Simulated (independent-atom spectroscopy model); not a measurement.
X-ray reflectivity of Zr / MgF₂ / Co / Pd / SiC

Model calculation of the specular X-ray reflectivity by Parratt recursion with Névot-Croce roughness and Henke factors; no beam divergence or background; θ is the grazing angle of incidence, not 2θ. Photon energy 17479.3 eV; layers from the top.

```csv
layer,density (g/cm³),thickness (nm),roughness of its top (nm)
Zr,5.98,22.1,0.22
MgF₂,3.06,35.2,0.56
Co,7.77,19.9,0.83
Pd,11.09,12.6,0.17
SiC,3.21,substrate,0.57
```

```
θ (°)  log₁₀ R
 0.06    -0.01
 0.07    -0.01
 0.08    -0.01
 0.09    -0.01
  0.1    -0.01
 0.11    -0.02
 0.12    -0.02
 0.13    -0.03
 0.14    -0.08
 0.15    -0.05
 0.16    -0.30
 0.17    -0.14
 0.18    -0.46
 0.19    -0.54
  0.2    -0.42
 0.21    -0.64
 0.22    -0.65
 0.23    -1.48
 0.24    -1.65
 0.25    -1.13
 0.26    -2.77
 0.27    -2.43
 0.28    -1.25
 0.29    -1.70
  0.3    -1.77
 0.31    -2.54
 0.32    -1.91
 0.33    -2.59
 0.34    -1.61
 0.35    -2.04
 0.36    -2.61
 0.37    -2.68
 0.38    -2.34
 0.39    -2.85
  0.4    -2.57
 0.41    -3.13
 0.42    -2.53
 0.43    -3.14
 0.44    -2.33
 0.45    -2.24
 0.46    -3.49
 0.47    -2.63
 0.48    -5.49
 0.49    -2.93
  0.5    -4.33
 0.51    -2.72
 0.52    -3.30
 0.53    -3.26
 0.54    -3.74
 0.55    -2.94
```

The reflectivity stays below one half from 0.18° on. Away from its ends the grid shows 16 minima deeper than 0.02 in log₁₀ R, and log₁₀ R is -2.9 at 0.55°. Above the critical angle this step would barely resolve the fastest fringes.
